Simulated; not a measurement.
TiTe2:
```cif
data_Te2Ti
_chemical_formula_sum 'Ti1 Te2'
_space_group_name_H-M_alt 'P-3m1'
_space_group_IT_number 164
_space_group_name_Hall '-P 3 2"'
_cell_length_a 3.69807
_cell_length_b 3.69807
_cell_length_c 6.38254
_cell_angle_alpha 90.000
_cell_angle_beta 90.000
_cell_angle_gamma 120.000
loop_
_atom_site_label
_atom_site_type_symbol
_atom_site_symmetry_multiplicity
_atom_site_Wyckoff_symbol
_atom_site_fract_x
_atom_site_fract_y
_atom_site_fract_z
_atom_site_occupancy
Ti1 Ti 1 a 0.00000 0.00000 0.00000 1
Te1 Te 2 d 0.66667 0.33333 0.27112 1
```

Relaxed with PBE+D3(BJ).

Decompose the optical modes at the zone centre into irreducible representations, and say which are infrared and Raman allowed.

Point group -3m: Γ_opt = A1g + A2u + Eg + Eu. Infrared: A2u, Eu. Raman: A1g, Eg.

Assign frequencies (DFPT, DFT-PBE+D3(BJ) with PAW potentials).

Eg 102, A1g 150, Eu 185, A2u 283 cm⁻¹.

Symmetry was held in the PBE+D3(BJ) relaxation. No spin polarisation was allowed. As this level gives no gap, phonon frequencies hold no LO–TO term and depend on the k-mesh and smearing (Fermi–Dirac, 0.1 eV here). Scalar-relativistic: spin–orbit coupling is off unless named, which matters more the heavier the elements.

Potentials: the later of the program's two PAW sets.
